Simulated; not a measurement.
According to the unnamed program at the PBEsol level (PAW), NaCuO₂ in the monoclinic phase (C2/m; Na on 2c, Cu on 2a, O on 4i) relaxes to a = 6.486 Å, b = 2.736 Å, c = 6.058 Å, β = 120.7°. Cu has 4 nearest neighbours from 1.83 Å (square planar). Its formation energy from the elements is -982 meV/atom, with no fitted shifts.

It is gapped at this level: 0.46 eV (indirect). HSE06 on the same cell gives 2.54 eV. Electrons at the band edge weigh 0.45, 0.69, 3.6 mₑ (principal values). The hole mass is 1.7, 2.9, 13 mₑ (principal values).

An equation-of-state fit gives a bulk modulus of 52.7 GPa. Born charges are Na +1.20, Cu +1.84, O -1.52 e. Bader charges are Na +0.86, Cu +1.16, O -1.01 e.

The workflow started from a Materials Project entry (that database holds measured and hypothetical structures alike); the Crystallography Open Database files this formula in space group No. 12, but the cells were not matched. Its standing as an ambient phase is unchecked. Symmetry was held in the PBEsol relaxation; whether a distortion lowers the energy is not shown. No spin polarisation was allowed. No Hubbard U is applied. The references are the lowest solids computed at this level, not always the standard phases (solids in place of the gases).

Potentials: the later of the program's two PAW sets.
